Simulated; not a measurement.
C: computed property card

C:
```
C
1.0
   -1.32281     2.76116     2.32246
    1.32281    -2.76116     2.32246
    1.32281     2.76116    -2.32246
C
6
Cartesian
  0.46842   0.93957   2.32246
  0.85439   1.82159   0.00000
 -0.85439   1.82159   2.32246
  2.17720   0.93957   0.00000
  0.00000   0.00000   1.16123
  0.00000   0.00000   3.48369
```

Space group Ibam (No. 72); conventional cell a = 2.6456 Å, b = 5.5223 Å, c = 4.6449 Å, α = 90.00°, β = 90.00°, γ = 90.00°.

Method: PBEsol in a plane-wave PAW code. The cell and atoms are relaxed at this level. Other levels are named where they apply.

**Cell and energy**

```json
{
  "volume_per_atom": "5.66 Å³",
  "density": "3.53 g/cm³"
}
```

**Electronic structure**

```json
{
  "band_gap": "2.71 eV (smallest direct gap 2.72 eV)",
  "valence_band_maximum": "at X (k = 0.500, 0.500, 0.500)",
  "conduction_band_minimum": "on the Γ–X line, 88 % of the way from Γ (k = 0.438, -0.440, 0.440) (2 equivalent valleys)",
  "electron_effective_mass": "0.53, 1.5, 4.0 mₑ (principal values)",
  "hole_effective_mass": "0.46, 0.52, 1.0 mₑ (principal values)"
}
```

**Mechanics**

```json
{
  "Bulk modulus (Birch–Murnaghan fit)": "389 GPa",
  "Pressure derivative B′": "3.8",
  "Elastic constants (relaxed ions, GPa)": "C11 = 908, C22 = 1030, C33 = 1310, C12 = 114, C13 = 11.3, C23 = 30.2, C44 = 493, C55 = 330, C66 = 422",
  "mechanical_stability": "stable (all eigenvalues of C positive)",
  "hill_bulk_and_shear_moduli": "393 and 446 GPa",
  "Young's modulus": "971 GPa",
  "Poisson's ratio": "0.09",
  "debye_temperature_from_the_elastic_constants": "2050 K"
}
```

**Dielectric response**

```json
{
 "Electronic dielectric constant ε∞ (DFPT)": "6.76 (xx), 8.31 (yy), 8.18 (zz)"
}
```

The start of the workflow was typed in or built on a structure type; neither database checked (COD, Materials Project) lists it. It is not the phase usual at ambient conditions (space group No. 194, 227). The PBEsol relaxation kept the symmetry of its start; whether a distortion lowers the energy is not shown. The volume moved by 18 % from the start of the relaxation.

Potentials: the earlier of the program's two PAW sets. The files were generated under PBE; for other functionals the program regenerates the frozen cores, and for LDA and PBEsol the local potential too.
